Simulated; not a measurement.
What does the program print for the nuclei with this input?

The cell is a Materials Project structure (computed, not necessarily an observed phase).

```yaml
crystal:
  lattice:
    - [5.224106, -5.379761, 0.0]
    - [5.224106, 5.379761, 0.0]
    - [-4.630228, 0.0, 8.782946]
  atoms:
    - { symbol: K, position: [0.769267, 0.526451, 0.511023] }
    - { symbol: K, position: [0.473549, 0.230733, 0.988977] }
    - { symbol: K, position: [0.230733, 0.473549, 0.488977] }
    - { symbol: K, position: [0.526451, 0.769267, 0.011023] }
    - { symbol: Ca, position: [0.630311, 0.369689, 0.75] }
    - { symbol: Ca, position: [0.369689, 0.630311, 0.25] }
    - { symbol: Ca, position: [0.778296, 0.016091, 0.522082] }
    - { symbol: Ca, position: [0.983909, 0.221704, 0.977918] }
    - { symbol: Ca, position: [0.221704, 0.983909, 0.477918] }
    - { symbol: Ca, position: [0.016091, 0.778296, 0.022082] }
    - { symbol: Si, position: [0.424092, 0.147525, 0.292447] }
    - { symbol: Si, position: [0.852475, 0.575908, 0.207553] }
    - { symbol: Si, position: [0.575908, 0.852475, 0.707553] }
    - { symbol: Si, position: [0.147525, 0.424092, 0.792447] }
    - { symbol: Si, position: [0.840698, 0.159302, 0.25] }
    - { symbol: Si, position: [0.159302, 0.840698, 0.75] }
    - { symbol: O, position: [0.310315, 0.319811, 0.733355] }
    - { symbol: O, position: [0.680189, 0.689685, 0.766645] }
    - { symbol: O, position: [0.689685, 0.680189, 0.266645] }
    - { symbol: O, position: [0.319811, 0.310315, 0.233355] }
    - { symbol: O, position: [0.880142, 0.38503, 0.263046] }
    - { symbol: O, position: [0.61497, 0.119858, 0.236954] }
    - { symbol: O, position: [0.119858, 0.61497, 0.736954] }
    - { symbol: O, position: [0.38503, 0.880142, 0.763046] }
    - { symbol: O, position: [0.506281, 0.212918, 0.480905] }
    - { symbol: O, position: [0.787082, 0.493719, 0.019095] }
    - { symbol: O, position: [0.493719, 0.787082, 0.519095] }
    - { symbol: O, position: [0.212918, 0.506281, 0.980905] }
    - { symbol: O, position: [0.933844, 0.303759, 0.727099] }
    - { symbol: O, position: [0.696241, 0.066156, 0.772901] }
    - { symbol: O, position: [0.066156, 0.696241, 0.272901] }
    - { symbol: O, position: [0.303759, 0.933844, 0.227099] }
    - { symbol: O, position: [0.860552, 0.02823, 0.092369] }
    - { symbol: O, position: [0.97177, 0.139448, 0.407631] }
    - { symbol: O, position: [0.139448, 0.97177, 0.907631] }
    - { symbol: O, position: [0.02823, 0.860552, 0.592369] }
kpoints:
  mp_grid: { grid: [3, 3, 3] }
scf:
  occupations: { method: fermi_dirac, width: 0.02 }
hamiltonian:
  xc: r2scan
  pseudopotentials: { kind: paw }
output:
  forces: true
  stress: true
  populations: true
  efg:
    quadrupole_moments_barn: { K: 0.0603, Ca: -0.0408, O: -0.02558 }
    contact_densities: true
```

```sh
dft run input.yaml --threads 1 --pin off --max-ram 3072MiB --backend cpu --events-out ev --progress --plain --runs-dir out
```

Of the output, the block on the nuclei alone is shown; the set-up, the SCF iterations, energies, forces and stress are cut. One atom of each set with nearly equal values is shown.

```
--- PAW observables at the nuclei: V_zz in 10²¹ V/m², potentials from the cell's mean, atoms counted from 1 ---
  atom   1  K  V_zz =    -1.403769   η = 0.2765   by run symmetry: allowed   C_q = -2.0468 MHz
            electrostatic potential = -2066.296099 V   contact ρ = 34723.372339 e/Å³
  atom   5  Ca V_zz =    +1.313518   η = 0.2719   by run symmetry: allowed   C_q = -1.2958 MHz
            electrostatic potential = -2214.077111 V   contact ρ = 41203.510148 e/Å³
  atom   7  Ca V_zz =    -2.104437   η = 0.7657   by run symmetry: allowed   C_q = +2.0761 MHz
            electrostatic potential = -2213.704334 V   contact ρ = 41203.230092 e/Å³
  atom  11  Si V_zz =    +3.615314   η = 0.7867   by run symmetry: allowed
            electrostatic potential = -1357.238727 V   contact ρ = 12781.170096 e/Å³
  atom  15  Si V_zz =    -4.294774   η = 0.6487   by run symmetry: allowed
            electrostatic potential = -1356.948717 V   contact ρ = 12780.893954 e/Å³
  atom  17  O  V_zz =    +5.012152   η = 0.3409   by run symmetry: allowed   C_q = -3.1001 MHz
            electrostatic potential = -622.497761 V   contact ρ = 2150.884044 e/Å³
  atom  21  O  V_zz =    +8.900194   η = 0.1099   by run symmetry: allowed   C_q = -5.5050 MHz
            electrostatic potential = -621.276482 V   contact ρ = 2148.893010 e/Å³
  atom  25  O  V_zz =    +4.426190   η = 0.3319   by run symmetry: allowed   C_q = -2.7377 MHz
            electrostatic potential = -622.209562 V   contact ρ = 2150.740595 e/Å³
  atom  29  O  V_zz =    +4.540007   η = 0.1294   by run symmetry: allowed   C_q = -2.8081 MHz
            electrostatic potential = -622.544674 V   contact ρ = 2150.716858 e/Å³
  atom  33  O  V_zz =    +4.199509   η = 0.2083   by run symmetry: allowed   C_q = -2.5975 MHz
            electrostatic potential = -622.411791 V   contact ρ = 2150.826166 e/Å³
```

Hardware: 1 thread of Intel Xeon Processor @ 2.70GHz (x86_64; 62 cores open to the job, memory cap 3.0 GiB, no GPU), a shared host with a load of 0.8 a core. Wall time 2.3 min, CPU time 2.3 min, peak memory 2.3 GiB.

At this cell the principal stresses reach 5 GPa in size with r2SCAN, which can matter for small gradients. The largest force is 0.5 eV/Å, so the atoms aren't at the calculated equilibrium and relaxing them would move these values.
